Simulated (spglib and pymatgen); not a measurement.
Space group Cmcm (No. 63); a = 3.7861 Å, b = 14.9757 Å, c = 3.7528 Å, α = 90.00°, β = 90.00°, γ = 90.00°

```tsv
atom	site	symmetry	x	y	z
Hf	4c	m2m	0.0000	0.1061	0.7500
Ge	4c	m2m	0.0000	0.5596	0.2500
Ge	4c	m2m	0.0000	0.2501	0.2500
```

Q: Generate every atomic position in the conventional cell.

A: 12 atoms, in fractional coordinates:

```csv
atom,x,y,z
Hf,0.0000,0.1061,0.7500
Hf,0.0000,0.8939,0.2500
Hf,0.5000,0.3939,0.2500
Hf,0.5000,0.6061,0.7500
Ge,0.0000,0.4404,0.7500
Ge,0.0000,0.5596,0.2500
Ge,0.5000,0.0596,0.2500
Ge,0.5000,0.9404,0.7500
Ge,0.0000,0.2501,0.2500
Ge,0.0000,0.7499,0.7500
Ge,0.5000,0.2499,0.7500
Ge,0.5000,0.7501,0.2500
```

Coordinates from mp-13683 of the Materials Project (computed, not measured). Worked out with spglib and pymatgen to 0.01 Å.
